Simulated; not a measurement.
K:
```
K
1.0
   -2.60634     2.60634     2.60634
    2.60634    -2.60634     2.60634
    2.60634     2.60634    -2.60634
K
1
Cartesian
  0.00000   0.00000   0.00000
```

Relaxed with PBEsol. Special points in fractions of this cell's reciprocal vectors: Γ (0.000, 0.000, 0.000); H (0.500, -0.500, 0.500); N (0.000, 0.000, 0.500); P (0.250, 0.250, 0.250).

Task: List the band energies nearest the Fermi level at these points for DFT-PBEsol with PAW potentials.

Result: In eV from the Fermi level; about four levels below and three above (degenerate sets whole), none deeper than 8.9 eV; points with the same levels are listed once.

```
k  below                     above
-  -----  ------------------------
Γ  -2.24            4.30 4.30 4.30
H      –  1.63 1.63 3.54 3.54 3.54
N      –            0.42 0.68 3.15
P      –            1.46 1.46 1.46
```

Space group Im-3m (bcc (W type)). The PBEsol relaxation kept the symmetry of its start.

Potentials: the earlier of the program's two PAW sets. The files were generated under PBE; for other functionals the program regenerates the frozen cores, and for LDA and PBEsol the local potential too.
